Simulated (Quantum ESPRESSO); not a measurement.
## Quadrupole interaction in KSrCO3F (changed cell)

```yaml
crystal:
  lattice:
    - [5.31426, 0.00000, 0.00000]
    - [-2.65713, 4.60228, 0.00000]
    - [0.00000, 0.00000, 4.76639]
  atoms:
    - { symbol: K, position: [0.66667, 0.33333, 0.00000] }
    - { symbol: Sr, position: [0.33333, 0.66667, 0.50000] }
    - { symbol: C, position: [0.00000, 0.00000, 0.50000] }
    - { symbol: O, position: [0.85405, 0.70809, 0.50000] }
    - { symbol: O, position: [0.85405, 0.14595, 0.50000] }
    - { symbol: O, position: [0.29191, 0.14595, 0.50000] }
    - { symbol: F, position: [0.33333, 0.66667, 0.00000] }
```
The cell was made here from a computed Materials Project entry: O4 and its equivalents moved by 0.04 Å along (0.00, -1.00, 0.00), space group kept. The parent is KSrCO3F in P-6m2; whether this form has been observed was not checked. Stability against distortions was not tested.

Computed: field gradients by the PAW reconstruction of the field gradient on a scalar-relativistic PBE ground state (a modified build of Quantum ESPRESSO, JTH datasets), 22.5 Ha, k-mesh 5×5×5 through Γ.

```json
[
 {"site": "K (atom 1)", "site symmetry": "-6m2", "Vzz (a.u.)": "-0.193", "η_Q": "0.00", "∣C_Q∣ (MHz)": "2.66 (³⁹K)"},
 {"site": "Sr (atom 2)", "site symmetry": "-6m2", "Vzz (a.u.)": "-0.244", "η_Q": "0.00", "∣C_Q∣ (MHz)": "17.5 (⁸⁷Sr)"},
 {"site": "C (atom 3)", "site symmetry": "-6m2", "Vzz (a.u.)": "0.347", "η_Q": "0.00", "∣C_Q∣ (MHz)": "–"},
 {"site": "O (atoms 4, 5, 6)", "site symmetry": "mm2", "Vzz (a.u.)": "1.284", "η_Q": "0.83", "∣C_Q∣ (MHz)": "7.72 (¹⁷O)"},
 {"site": "F (atom 7)", "site symmetry": "-6m2", "Vzz (a.u.)": "-0.025", "η_Q": "0.00", "∣C_Q∣ (MHz)": "–"}
]
```

Quadrupole moments taken as inputs (sizes, barn, from the tables of PySCF and pymatgen): ³⁹K 0.0585, ⁸⁷Sr 0.305, ¹⁷O 0.0256.

Convention: |Vzz| is the largest principal value, η_Q = (Vxx − Vyy)/Vzz, |C_Q| = |eQVzz/h|. Cores are frozen. Against all-electron runs on small test molecules, this scheme's |Vzz| missed by +10 % on K, +9 % on C, −2 to +6 % on O, −6 to +4 % (−29 % in KF) on F. Sr had no test against all-electron runs. Static lattice: thermal averaging is not included.
